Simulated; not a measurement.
Here is the system:

TaNO:
```
CELL_PARAMETERS angstrom
      4.97142     0.00000     0.00000
      0.00000     5.03484     0.00000
     -0.86818     0.00000     5.11293
ATOMIC_POSITIONS crystal
  Ta 0.29302 0.45473 0.71610
  Ta 0.70698 0.54527 0.28390
  Ta 0.70698 0.95473 0.78390
  Ta 0.29302 0.04527 0.21610
  N  0.44435 0.74401 0.97887
  N  0.55565 0.25599 0.02113
  N  0.55565 0.24401 0.52113
  N  0.44435 0.75599 0.47887
  O  0.06217 0.32583 0.34691
  O  0.93783 0.67417 0.65309
  O  0.93783 0.82583 0.15309
  O  0.06217 0.17417 0.84691
```

This is the r²SCAN-relaxed structure.

**Question.** All from r²SCAN (plane waves, PAW), unless another level is named. Predict the Bader charges.

**Answer.** Ta +2.84, N -1.58, O -1.26 e.

Space group P2_1/c. The first step of the workflow began from a Materials Project structure, measured or hypothetical; the Crystallography Open Database files this formula in space group No. 14, but the cells were not matched. Its standing as an ambient phase is unchecked. The cell was relaxed with r²SCAN under the symmetry of its start; its stability against distortions is not shown here. The run is not spin-polarised. Scalar-relativistic: spin–orbit coupling is off unless named, which matters more the heavier the elements.

Potentials: the later of the program's two PAW sets.
